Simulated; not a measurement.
Nb₂OSe₂:
```
CELL_PARAMETERS angstrom
      4.14639     0.00000     0.00000
      0.00000     4.14639     0.00000
      0.00000     0.00000    33.00000
ATOMIC_POSITIONS crystal
  O  0.00000 0.00000 0.50000
  Nb 0.50000 0.00000 0.50000
  Nb 0.00000 0.50000 0.50000
  Se 0.50000 0.50000 0.55382
  Se 0.50000 0.50000 0.44618
```
The run is spin-polarised; directions of the spins, atom by atom: 0 ↑ ↓ 0 0.
Free-standing layer in the xy plane with vacuum along z and no interaction between images.

Relaxed with r²SCAN+D4.

Task: All from DFT-r²SCAN+D4 with PAW potentials, unless another level is named. Give the electronic character.

Result: metallic.

Task: Give the work function.

Result: 5.16 eV.

Space group P4/mmm (V2Se2O-type). The layer was typed in or built on a layer type; whether it exists free-standing was not checked. The cell was relaxed with r²SCAN+D4 under the symmetry of its start, as lowered by the spin order; whether a distortion lowers the energy is not shown. Magnetic state: antiferromagnetic, chosen from 3 collinear starts compared on coarse meshes (ties went to the first, and starts can fall back to one state), not a proven ground state. Other orbital occupations within this spin state were not tried. No Hubbard U is applied.

Potentials: the later of the program's two PAW sets.
